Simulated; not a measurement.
Relaxed Mg₂Si (antifluorite type, space group Fm-3m):

```
CELL_PARAMETERS angstrom
      0.00000     6.36484     6.36484
      3.18242     3.18242     6.36484
      3.18242     3.18242     0.00000
ATOMIC_POSITIONS crystal
  Si 0.00000 0.00000 0.00000
  Si 0.50000 0.00000 0.00000
  Mg 0.00000 0.25000 0.25000
  Mg 0.50000 0.25000 0.25000
  Mg 0.00000 0.75000 0.75000
  Mg 0.50000 0.75000 0.75000
```

The atoms are displaced by Q × the pattern below (from a DFPT mode at X = (0.5, 0.5, 0.0), largest move 1; Q in Å), at fixed cell. (q is in reciprocal vectors of the primitive cell; the cell shown is doubled to hold the pattern.)

```csv
atom,x,y,z
Mg3,0.000,0.000,-1.000
Mg4,0.000,0.000,1.000
Mg5,0.000,0.000,1.000
Mg6,0.000,0.000,-1.000
```

Atoms not listed stay in place.

Calculation: PBE (plane waves to 420 eV, PAW, scalar-relativistic). k mesh 9×9×9 (Γ-centred), Fermi-Dirac smearing 0.05 eV. Energies are smeared free energies. As the smearing reaches across the gap at some points, energies and forces of such displacements shift with the k mesh and the smearing. Mg2Si was relaxed with its symmetry unable to fall. The zero of ΔE is the undisplaced structure. The last digit holds for this mesh only.

```
Q (Å)    ΔE (meV/cell)
-------  -------------
-0.1000          193.1
-0.0833          134.3
-0.0667       withheld
-0.0500           48.5
-0.0333           21.6
-0.0167            5.4
0.0000             0.0
0.0167             5.4
0.0333            21.6
0.0500            48.5
0.0667        withheld
0.0833           134.3
0.1000           193.1
```

**Question.** Fit an even polynomial form (powers 2, 4) to the given rows and predict ΔE at Q = -0.0667.

**Answer.** Least squares on the 11 given rows: ΔE = (19450)·Q² + (-13890)·Q⁴, in meV/cell with Q in Å; root-mean-square residual 0.03 meV/cell. At -0.0667 the fit gives 86.3 meV/cell; the calculation gives 86.1 meV/cell, so the interpolation is off by 0.2 (+0.2 %). The quadratic term alone would give 86.5 meV/cell.

(A displaced cell: forces are minus the slopes of the energy, force constants its curvatures, and phonons follow from these.)
